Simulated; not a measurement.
With PBEsol in a plane-wave PAW code, BN in the rock salt structure (Fm-3m) relaxes to a = 3.483 Å. N has 6 nearest neighbours from 1.74 Å (octahedral); B has 6 nearest neighbours from 1.74 Å (octahedral). Its formation energy from the elements is 0.34 eV/atom, with no fitted shifts.

It is gapped at this level: 1.28 eV (indirect). The valence maximum lies on the K–Γ line, 56 % of the way from K and the conduction minimum at X (3 equivalent valleys). The screened hybrid HSE06 puts the gap at 2.25 eV. Electrons at the band edge weigh 0.34, 0.34, 1.8 mₑ (principal values).

An equation-of-state fit gives a bulk modulus of 3980 kbar. The relaxed-ion elastic constants in GPa are C11 = 572, C12 = 312, C44 = 635. The elastic constants imply a Debye temperature near 1760 K. Perturbation theory gives ε∞ = 8.56. Born charges are N -3.84, B +3.84 e. The phonon dispersion is unstable, down to 687i cm⁻¹.

The start of the workflow was typed in or built on a structure type; neither database checked (COD, Materials Project) lists it. It is not the phase usual at ambient conditions (space group No. 186, 194, 216). The PBEsol relaxation kept the symmetry of its start. Its formation energy is positive at this level, so the cell may be metastable or incomplete. The references are the lowest solids computed at this level, not always the standard phases (solids in place of the gases).

Potentials: the later of the program's two PAW sets.
